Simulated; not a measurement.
MoP in space group P-6m2 (No. 187; Mo on 1a, P on 1d), PBEsol in a plane-wave PAW code, all energies at zero smearing, with the estimated change up to a 700 eV cutoff added, with one set of potentials and settings (totals compare only within such a set). Cell of 2 atoms (1 Mo, 1 P): -5639.067 eV.

| element | reference phase | E (eV/atom) |
|---|---|---|
| Mo | Im-3m, 1 atoms in the cell | -4897.5018 |
| P | Cmce, 4 atoms in the cell | -740.0363 |

Formation energy per atom, worked out: (-5639.067 − 1×(-4897.5018) − 1×(-740.0363))/2 = -0.764 eV/atom (-74 kJ per mol of atoms), at 0 K, without zero-point energy or fitted corrections.

The cell was relaxed with PBEsol under the symmetry of its start; of distortions, only those at the zone centre were tested. The run is not spin-polarised. The references are the lowest solids computed at this level, not always the standard phases.

Potentials: the earlier of the program's two PAW sets. The files were generated under PBE; for other functionals the program regenerates the frozen cores, and for LDA and PBEsol the local potential too.
